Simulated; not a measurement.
CoP in space group Pnma (No. 62; Co on 4c, P on 4c) under volume change, the unnamed program at the r²SCAN level (PAW), shape and atoms relaxed at each volume.

```json
[
 {"V (Å³/atom)": "10.229", "E − E(relaxed) (meV/atom)": "69.6", "P (GPa)": "24.13"},
 {"V (Å³/atom)": "10.567", "E − E(relaxed) (meV/atom)": "29.1", "P (GPa)": "14.65"},
 {"V (Å³/atom)": "10.904", "E − E(relaxed) (meV/atom)": "6.8", "P (GPa)": "6.69"},
 {"V (Å³/atom)": "11.241", "E − E(relaxed) (meV/atom)": "0.0", "P (GPa)": "0.00"},
 {"V (Å³/atom)": "11.578", "E − E(relaxed) (meV/atom)": "6.1", "P (GPa)": "-5.63"},
 {"V (Å³/atom)": "11.916", "E − E(relaxed) (meV/atom)": "23.1", "P (GPa)": "-10.35"},
 {"V (Å³/atom)": "12.253", "E − E(relaxed) (meV/atom)": "49.1", "P (GPa)": "-14.30"}
]
```

**Question.** What does a third-order Birch–Murnaghan fit give for V₀, B₀ and B′?

**Answer.** V₀ = 11.24 Å³/atom, B₀ = 204 GPa, B′ = 4.8.

The workflow started from a Materials Project entry (that database holds measured and hypothetical structures alike); the Crystallography Open Database files this formula in space group No. 62, but the cells were not matched. Its standing as an ambient phase is unchecked. Symmetry was held in the r²SCAN relaxation; its stability against distortions is not shown here. The run is not spin-polarised.

Potentials: the later of the program's two PAW sets.
